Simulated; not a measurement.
hypothetical BeS (space group Pnma)

```xyz
8
Lattice="8.9657 0.0000 0.0000 0.0000 3.4343 0.0000 0.0000 0.0000 5.7870" Properties=species:S:1:pos:R:3 pbc="T T T"
Be     6.6197     2.5757     2.8210
Be     6.8288     0.8586     5.7145
Be     2.3460     0.8586     2.9660
Be     2.1368     2.5757     0.0725
S      2.6988     2.5757     1.9913
S      1.7840     0.8586     4.8848
S      6.2668     0.8586     3.7957
S      7.1817     2.5757     0.9022
```

Equation-of-state scan: isotropic scaling of the cell above, V₀ being its volume. The atoms relax within the cell's symmetry.

Calculation: PBE (plane waves to 420 eV, PAW, scalar-relativistic). k mesh 4×10×6 (Γ-centred), Fermi-Dirac smearing 0.05 eV. Energies are smeared free energies. BeS was placed on the given prototype; in this space group it isn't among the measured cells at hand, so it is a hypothetical phase, unless it forms under other conditions; the measured ambient cells at hand have space group No. 216. BeS was relaxed with its symmetry unable to fall, and left the prototype for separate buckled sheets, stacked along the first axis, in which each atom has three neighbours. PBE lacks the dispersion forces that help bind such sheets, so the spacing between them, and with it V₀, is uncertain. The zero of ΔE is the relaxed starting cell.

| V/V₀ | ΔE (eV/atom) |
|---|---|
| 0.900 | 0.0110 |
| 0.920 | (withheld) |
| 0.940 | 0.0036 |
| 0.960 | 0.0015 |
| 0.980 | 0.0004 |
| 1.000 | 0.0000 |
| 1.020 | 0.0003 |
| 1.040 | 0.0013 |
| 1.060 | 0.0027 |
| 1.080 | (withheld) |

**Question.** Fill in the missing entries.

**Answer.** 
- 0.920, ΔE (eV/atom): 0.0067
- 1.080, ΔE (eV/atom): 0.0046

(A scan under strain: stresses follow from slopes of the energy per volume, elastic moduli from its curvatures.)
